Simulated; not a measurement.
Energy ranking of PrBiC structures

All numbers below come from DFT PBE, scalar-relativistic, plane waves, PAW, and for the lanthanide a 4f-in-core norm-conserving potential. Settings: cutoff 660 eV, Γ-centred meshes spaced at most about 0.3 Å⁻¹, and about 0.25 Å⁻¹ or finer for metals (2π included), Gaussian smearing. No spin polarisation.

The zero of energy is the elements' standard structures at the same level; no fitted shifts are applied.

These are static total energies at zero pressure. Only the structures computed here compete, so a lower one can exist. These runs have no spin–orbit coupling, which can matter for Bi. The reference form of C is held partly by dispersion forces, which this level lacks.

Invented guesses were relaxed alike, and ends that match in structure were merged. ΔE counts from the first row. Coordination counts C atoms around Bi and Pr (those within 1.25 times the shortest such distance or 1.15 times the sum of covalent radii, 1.27 where that leaves under three; the shortest distance is added where it exceeds 1.18 times the sum of covalent radii). The ends were matched against large subsets of the Crystallography Open Database and the Materials Project, so a missing match doesn't prove that a structure is unreported.

```
#                            reached from  type and space group  atoms  Å³/atom           coordination  ΔE (meV/atom)  gap on mesh (eV)  in databases
1                     TaMoN type (P4/nmm)      P4/nmm (No. 129)      6     25.1             Pr 5, Bi 1              0              0.00      no match
2  TmCoC type (Pmmm), changed on relaxing      P4/mmm (No. 123)      3     23.6             Pr 4, Bi 2            237              0.00      no match
3                   CaNiN type (P4_2/mmc)    P4_2/mmc (No. 131)      6     23.8             Pr 4, Bi 2            455              0.00      no match
4                     TbAlGa type (P-6m2)       P-6m2 (No. 187)      3     24.8  Pr 3, Bi 6 from 3.4 Å            640              0.00      no match
5                     SrSbPt type (P-6m2)       P-6m2 (No. 187)      3     23.0             Pr 6, Bi 3            670              0.00      no match
6                             random cell      P4/mmm (No. 123)      3     28.4  Pr 4, Bi 8 from 4.2 Å            813              0.00      no match
```

The lowest: Space group P4/nmm (No. 129), tetragonal, a = 3.837 Å, c = 10.232 Å. Pr is surrounded by 1 C at 2.51 Å, 4 C at 2.71 Å, 4 Bi at 3.51 Å and 8 Pr at 3.72–3.84 Å; around Bi lie 1 C at 2.26 Å, 4 Pr at 3.51 Å and 4 Bi at 3.84 Å; C is surrounded by 1 Bi at 2.26 Å, 1 Pr at 2.51 Å and 4 Pr at 2.71 Å. Its energy over the elements is −0.02 eV/atom. The formation energy is too near zero to say whether this cell lies below the elements. An observed structure of this formula, if there is one, may be missing.

Space group P4/nmm:1 (No. 129). a = 3.837 Å, b = 3.837 Å, c = 10.232 Å, α = 90.00°, β = 90.00°, γ = 90.00°
| atom | site | symmetry | x | y | z |
| --- | --- | --- | --- | --- | --- |
| Pr | 2c | 4mm | 0.0000 | 0.5000 | 0.3754 |
| Bi | 2c | 4mm | 0.0000 | 0.5000 | 0.8418 |
| C | 2c | 4mm | 0.0000 | 0.5000 | 0.6206 |

The second: Space group P4/mmm (No. 123), tetragonal, a = 3.782 Å, c = 4.958 Å. Pr has 4 C at 2.67 Å, 8 Bi at 3.65 Å and 4 Pr at 3.78 Å; around Bi lie 2 C at 2.48 Å, 8 Pr at 3.65 Å and 4 Bi at 3.78 Å; around C lie 2 Bi at 2.48 Å and 4 Pr at 2.67 Å. Counting C atoms around Bi and Pr, the first has Pr 5, Bi 1 and the second has Pr 4, Bi 2. Cells relaxed within their symmetry can be saddle points. Some structure types and database cells were kept out of the candidates from the start, so a known form may be missing.

The lanthanide is trivalent by construction, without f bands, f moments or other valences. The reference runs of the other elements, and any phases without the lanthanide, used 420 eV, which shifts energies against them by under 10 meV/atom. The lanthanide's reference is the lowest of its hcp, dhcp and fcc cells.
